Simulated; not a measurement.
This guess for HfPbO3 is about to be relaxed.

```
CELL_PARAMETERS angstrom
-2.45064 2.90547 3.22970
2.45064 -2.90547 3.22970
2.45064 2.90547 -3.22970
ATOMIC_POSITIONS crystal
Hf 0.00000 0.50000 0.50000
Pb 0.00000 0.00000 0.00000
O 0.36120 0.86120 0.50000
O 0.63880 0.13880 0.50000
O 0.50000 0.50000 0.00000
```

Theory: DFT PBE, scalar-relativistic, plane waves, PAW. Cutoff 420 eV, Gaussian smearing, Γ-centred meshes. Cell and atoms relax first on a coarse mesh and then on a finer one. In between, the cell is made exact in the group found at 0.06 Å. In metals the finer mesh still leaves noise of several meV/atom or more. The steps can't lower the symmetry of their start. No spin polarisation.

A guess keeps its type if space group and coordination stay and the shape of the cell changes little (axis ratios within about 15 %, angles within 6°); the volume may change.

**Question.** Does this structure survive the relaxation?

**Answer.** It doesn't keep its type. The symmetry stays Immm (No. 71). The volume per atom grows by 1.5 %, from 18.4 to 18.7 Å³. The shortest distance goes from 1.79 Å (O–O) to 1.97 Å (Hf–O). Counting neighbours within 15 % of an atom's shortest distance, the start has Hf 4, O 1/6, Pb 2 and the end Hf 4, O 1/2, Pb 4. In detail, at the end Hf is surrounded by 4 O at 1.97–2.04 Å and 2 Pb at 3.43 Å; Pb has 4 O at 2.42 Å, 2 Hf at 3.43 Å and 2 O at 3.44 Å; around O on a site of symmetry mm2 lie 1 Hf at 2.04 Å and 2 Pb at 2.42 Å; 1 more site not described.

```
CELL_PARAMETERS angstrom
-1.97436 3.43391 3.44341
1.97436 -3.43391 3.44341
1.97436 3.43391 -3.44341
ATOMIC_POSITIONS crystal
Hf 0.50000 0.00000 0.50000
Pb 0.00000 0.00000 0.00000
O 0.79622 0.29622 0.50000
O 0.20378 0.70378 0.50000
O 0.50000 0.50000 0.00000
```

The zero of energy is the elements' standard structures at the same level (O₂ as a molecule); no fitted shifts are applied.

**Question.** At what energy does it end?

**Answer.** −1.67 eV/atom.

The last run used a 12×12×12 mesh for its 5-atom cell and Gaussian smearing of 0.10 eV. These runs have no spin–orbit coupling, which can matter for Hf and Pb. Symmetry constrained the relaxation, so the result can be a saddle point. Another cell of HfPbO3 relaxed alike, in R3m, lies 0.83 eV/atom lower, so this cell isn't the stable form at this level.

In counts of neighbours, a slash parts the counts of unlike sites.

Wall time of the runs with 5 atoms in the input, where recorded: PBE single point, 4.5 s; PBE cell relaxation (4 runs), 29 s to 4.1 min each. They ran on one thread of Arm Neoverse V2. Launch command: `dft run input.yaml --threads 1 --pin off --max-ram 2560MiB --backend cpu --events-out ev --progress --plain --runs-dir out`. This isn't a like-for-like benchmark. The hosts were shared with other jobs. The program was a development build.
